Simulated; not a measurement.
# RaRe₂ in the AlB2-type structure

Computed with an electronic-structure code (plane waves, PAW, 600 eV cutoff): PBEsol, scalar-relativistic, no spin polarisation, Γ-centred 8×8×6 mesh, 0.05 eV Gaussian smearing. The datasets are the program's generated set soft_2.

```cif
data_structure
_symmetry_space_group_name_H-M 'P6/mmm'
_symmetry_Int_Tables_number 191
_cell_length_a 4.1539
_cell_length_b 4.1539
_cell_length_c 5.5459
_cell_angle_alpha 90.000
_cell_angle_beta 90.000
_cell_angle_gamma 120.000
_cell_volume 82.87
loop_
_atom_site_label
_atom_site_type_symbol
_atom_site_symmetry_multiplicity
_atom_site_Wyckoff_symbol
_atom_site_fract_x
_atom_site_fract_y
_atom_site_fract_z
_atom_site_occupancy
Ra1 Ra 1 a 0.00000 0.00000 0.00000 1
Re1 Re 2 d 0.33333 0.66667 0.50000 1
```

The cell came from substitution into a structure type; no database entry of this phase was matched, which doesn't show that none exists.

**Question.** Which orbitals carry the states at the Fermi level, and how many states are there?

**Answer.** Within 0.1 eV of it: Re 5d 82 %, Re 6s 13 % (shares among the projected shells; no valence p shell of Re is among them). The density of states at the Fermi level is about 3.9 states/eV per cell, averaged over 0.3 eV.

Density of states (tetrahedra, averaged over 0.5 eV; states/eV per cell of 3 atoms; energy in eV from the Fermi level; projections on Löwdin-orthogonalised atomic orbitals, summed over sites):

```csv
E,total,Re 5d,Re 6s,Ra 7s,Ra 6p,Re 5p
-5.60,0.4,0.1,0.2,0.0,0.0,0.0
-5.10,0.6,0.1,0.4,0.0,0.0,0.0
-4.60,2.1,1.4,0.5,0.1,0.0,0.0
-4.10,1.3,1.0,0.3,0.0,0.0,0.0
-3.60,2.3,1.3,0.9,0.0,0.0,0.0
-3.10,4.0,3.5,0.3,0.1,0.0,0.0
-2.60,5.1,4.7,0.1,0.1,0.0,0.0
-2.10,4.5,4.0,0.1,0.2,0.1,0.0
-1.60,3.6,2.9,0.4,0.1,0.1,0.0
-1.10,1.8,0.9,0.4,0.2,0.0,0.0
-0.60,3.7,2.3,0.6,0.3,0.1,0.0
-0.10,3.7,2.7,0.4,0.1,0.0,0.0
0.40,2.4,1.7,0.2,0.1,0.0,0.0
0.90,1.5,1.2,0.1,0.0,0.0,0.0
1.40,2.5,1.5,0.1,0.2,0.0,0.0
1.90,3.0,1.8,0.2,0.3,0.0,0.0
2.40,3.2,2.0,0.1,0.3,0.0,0.0
```

Spin–orbit coupling, which matters for such heavy elements, is left out.

The PBEsol single point behind this (3 atoms in its input) took 8.4 s of wall time on 4 threads (processor not recorded). The program was a development build.
